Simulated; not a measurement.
Nb6Co16Ge7:
```
CELL_PARAMETERS angstrom
      0.00000     5.65326     5.65326
      5.65326     0.00000     5.65326
      5.65326     5.65326     0.00000
ATOMIC_POSITIONS crystal
  Nb 0.70388 0.29612 0.29612
  Nb 0.29612 0.70388 0.70388
  Nb 0.29612 0.70388 0.29612
  Nb 0.70388 0.29612 0.70388
  Nb 0.29612 0.29612 0.70388
  Nb 0.70388 0.70388 0.29612
  Co 0.11969 0.11969 0.64094
  Co 0.88031 0.88031 0.35906
  Co 0.88031 0.35906 0.88031
  Co 0.11969 0.64094 0.11969
  Co 0.11969 0.11969 0.11969
  Co 0.88031 0.88031 0.88031
  Co 0.35906 0.88031 0.88031
  Co 0.64094 0.11969 0.11969
  Co 0.66742 0.99773 0.66742
  Co 0.33258 0.00227 0.33258
  Co 0.33258 0.33258 0.33258
  Co 0.66742 0.66742 0.66742
  Co 0.99773 0.66742 0.66742
  Co 0.00227 0.33258 0.33258
  Co 0.33258 0.33258 0.00227
  Co 0.66742 0.66742 0.99773
  Ge 0.00000 0.50000 0.00000
  Ge 0.50000 0.00000 0.00000
  Ge 0.50000 0.00000 0.50000
  Ge 0.00000 0.50000 0.50000
  Ge 0.00000 0.00000 0.50000
  Ge 0.50000 0.50000 0.00000
  Ge 0.00000 0.00000 0.00000
```
The run is spin-polarised; directions of the spins, atom by atom (0 marks the small induced moments on Nb, about 0.15 μB each and opposite to Co, and on Ge): 0 0 0 0 0 0 ↓ ↓ ↓ ↓ ↓ ↓ ↓ ↓ ↓ ↓ ↓ ↓ ↓ ↓ ↓ ↓ 0 0 0 0 0 0 0.

Relaxed with r²SCAN. Special points in fractions of this cell's reciprocal vectors: Γ (0.000, 0.000, 0.000); X (0.500, 0.000, 0.500); U (0.625, 0.250, 0.625); K (0.375, 0.375, 0.750); L (0.500, 0.500, 0.500); W (0.500, 0.250, 0.750).

Question: List the band energies nearest the Fermi level at these points for DFT-r²SCAN with PAW potentials.

Answer: In eV from the Fermi level; about four levels below and three above (degenerate sets whole), none deeper than 8.9 eV; points with the same levels are listed once.

```
k                                  below                above
---  -----------------------------------  -------------------
Γ ↑        -0.35 -0.35 -0.35 -0.30 -0.30       0.25 0.25 0.25
X ↑              -0.31 -0.28 -0.09 -0.09  0.07 0.26 0.37 0.37
U ↑              -0.33 -0.25 -0.22 -0.11       0.03 0.12 0.26
L ↑              -0.24 -0.18 -0.18 -0.12  0.15 0.19 0.48 0.48
W ↑  -0.26 -0.26 -0.26 -0.23 -0.12 -0.12       0.11 0.31 0.35
Γ ↓               -0.41 -0.41 -0.41 0.00       0.34 0.34 0.34
X ↓              -0.38 -0.38 -0.22 -0.20  0.04 0.04 0.37 0.37
U ↓              -0.45 -0.36 -0.35 -0.29       0.01 0.09 0.21
L ↓        -0.33 -0.33 -0.28 -0.01 -0.01       0.04 0.04 0.09
W ↓              -0.42 -0.41 -0.41 -0.30       0.03 0.03 0.15
```

Space group Fm-3m. The workflow started from a Materials Project entry (that database holds measured and hypothetical structures alike); the Crystallography Open Database copy checked does not list it. Its standing as an ambient phase is unchecked. The cell was relaxed with r²SCAN under the symmetry of its start; its stability against distortions is not shown here. The final state is ferromagnetic, reached from 2 collinear starts on coarse meshes, both with parallel Co moments; antiferromagnetic orders were not tried, so it is not a proven ground state. Other orbital occupations within this spin state were not tried. Scalar-relativistic: spin–orbit coupling is off unless named, which matters more the heavier the elements.

Potentials: the later of the program's two PAW sets.
